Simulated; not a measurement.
## ThSi2 (MoSi2-type structure)

Method: PBEsol, scalar-relativistic; no spin polarisation; PAW, 420 eV, 12×12×12 k-mesh, Gaussian smearing of 0.05 eV. The datasets are the program's generated set soft_2.

```
Th Si
1.0
    -1.70561    1.70561    5.11509
     1.70561   -1.70561    5.11509
     1.70561    1.70561   -5.11509
Th Si
1 2
Direct
  0.00000 0.00000 0.00000
  0.29609 0.29609 0.00000
  0.70391 0.70391 0.00000
```

The start was a prototype's sites filled with these elements. The Crystallography Open Database lists the compound in space group P6/mmm, so this is a trial structure.

The cell is relaxed to zero pressure at this level.

Path: Γ–X–P–N–Γ–M–S | S0–Γ | X–R | G–M, with Γ = (0.000, 0.000, 0.000), X = (0.000, 0.000, 0.500), P = (0.250, 0.250, 0.250), N = (0.000, 0.500, 0.000), M = (0.500, 0.500, -0.500), S = (0.278, 0.722, -0.278), S0 = (-0.278, 0.278, 0.278), R = (-0.056, 0.056, 0.500), G = (0.500, 0.500, -0.056) in reciprocal vectors of the calculation's cell.

Bands as a text map, energy in eV from the Fermi level (dashes), each leg drawn with the same width:
```
  4.86 |*** **    **     **      *  *  * *  *     **    ****         * *   * 
  4.57 |*  ** ****           ** *  ****** ***   ********* ***********    * **
  4.29 |  * *  **        *   * * *      ****     *** *      *********** *   *
  4.00 |**   **           ***** *****    *     **     ******           **    
  3.71 |     **       **** ** **     *    *********** *               ** ****
  3.43 |   *  ****************        **      ****   *      ***************  
  3.14 |    *******************         *    *********      *********** ***  
  2.86 |*******        **      ***************      ********           ** ***
  2.57 |*** *  ****      ** *****************   *****  * ********        ****
  2.29 |****  ****************    **************  ****  **************     **
  2.00 | *** *            **  ******          ****     ***            *  **  
  1.71 |  * *            *  *  *  *            * *    *  *                   
  1.43 | *  ***              ** **       ****   ****  ***              * * **
  1.14 | **    ***       *   ***   *   **    *****  **      *******     *    
  0.86 |*    *    *       * **  *******        *  *** ******       **   * *  
  0.57 |   *       *    *  ** *                   ** *               *  *    
  0.29 |   **       *     **          *       *  *                     * *   
  0.00 |------*------*-***-*---*-------*---*----*-----*---------------*--*--*
 -0.29 |  *    **     **        **      *** ** *       **   *********   *  * 
 -0.57 |         **  *         **            **  ***   *             * *  *  
 -0.86 | *         **     *** *  **      ****   *   *   **            ** * **
 -1.14 |***  *     ***       *    *******     **     **  ***          ***    
 -1.43 |*  *     **   *  *          ** ******* *          **         *     **
 -1.71 |    *****      *  *  **    *     ***          *     *********      **
 -2.00 | *              *   *  ****     *   *   *    *  **                *  
 -2.29 |   *            *              *         *    **              *   *  
 -2.57 |      *      *** * *                      ****                   *   
 -2.86 |  * *      **    *            *      *          *                    
        Γ      X      P      N      Γ      M      SS       ΓX      RG       M
```

By these bands, is it a metal or an insulator, and if it has a gap, where are the band edges on this path?

A metal: bands cross the Fermi level.

It took of the order of 40 core-seconds on a shared host.

Scalar-relativistic only: spin–orbit splittings of the heavy atoms' levels are missing.
